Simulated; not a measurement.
A starting guess for ZrRu:

```yaml
crystal:
  lattice:
    - [0.00000, 2.63900, 2.63900]
    - [2.63900, 0.00000, 2.63900]
    - [2.63900, 2.63900, 0.00000]
  atoms:
    - { symbol: Ru, position: [0.00000, 0.00000, 0.00000] }
    - { symbol: Zr, position: [0.50000, 0.50000, 0.50000] }
```

What pressure does plane-wave PAW PBE find here?

6.8 GPa.

Cell and atoms are relaxed under the start's symmetry. What changes?

The volume grows by 4.5 % and the energy changes by -17 meV/atom; space group Fm-3m. Structure at the end of this first relaxation, on an 11×11×11 k-mesh:
```yaml
crystal:
  lattice:
    - [0.00000, 2.67820, 2.67820]
    - [2.67820, 0.00000, 2.67820]
    - [2.67820, 2.67820, 0.00000]
  atoms:
    - { symbol: Ru, position: [0.00000, 0.00000, 0.00000] }
    - { symbol: Zr, position: [0.50000, 0.50000, 0.50000] }
```

The start of the workflow was typed in or built on a structure type; neither database checked (COD, Materials Project) lists it. COD files the formula under space group No. 221, so this cell is another polymorph or a model. Its standing as an ambient phase is unchecked. The PBE relaxation kept the symmetry of its start; its stability against distortions is not shown here. No spin polarisation was allowed.

Potentials: the earlier of the program's two PAW sets.
